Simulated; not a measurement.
ZnSiP2:
```cif
data_P8Si4Zn4
_chemical_formula_sum 'Zn4 Si4 P8'
_space_group_name_H-M_alt 'I-42d'
_space_group_IT_number 122
_space_group_name_Hall 'I -4 2bw'
_cell_length_a 5.30595
_cell_length_b 5.30595
_cell_length_c 10.38140
_cell_angle_alpha 90.000
_cell_angle_beta 90.000
_cell_angle_gamma 90.000
loop_
_atom_site_label
_atom_site_type_symbol
_atom_site_symmetry_multiplicity
_atom_site_Wyckoff_symbol
_atom_site_fract_x
_atom_site_fract_y
_atom_site_fract_z
_atom_site_occupancy
Zn1 Zn 4 a 0.00000 0.00000 0.00000 1
Si1 Si 4 b 0.00000 0.00000 0.50000 1
P1 P 8 d 0.25000 0.23713 0.37500 1
```
(The calculation used a cell of 8 atoms; values per cell refer to that cell.)

Relaxed at zero pressure with LDA (plane waves, PAW).

Task: The volume is raised by 6 % and shape and atoms relax at that volume. What pressure results, and how do the axes share the change?

Result: -5.0 GPa; a 2.0 %, b 2.0 %, c 1.9 %; the energy rises by 18 meV/atom.

Task: The gap sampled on the k-mesh is 1.11 eV before. And after?

Result: 1.24 eV.

Task: Give the new structure.

Result: 
Space group I-42d (No. 122); a = 5.4119 Å, b = 5.4119 Å, c = 10.5778 Å, α = 90.00°, β = 90.00°, γ = 90.00°

```json
[
 {"atom": "Zn", "site": "4a", "symmetry": "-4..", "x": "0.0000", "y": "0.0000", "z": "0.0000"},
 {"atom": "Si", "site": "4b", "symmetry": "-4..", "x": "0.0000", "y": "0.0000", "z": "0.5000"},
 {"atom": "P", "site": "8d", "symmetry": ".2.", "x": "0.2500", "y": "0.2354", "z": "0.3750"}
]
```

The phase is kept; no other phase was compared at this pressure.

The cell was relaxed with LDA under the symmetry of its start.

Potentials: the later of the program's two PAW sets.
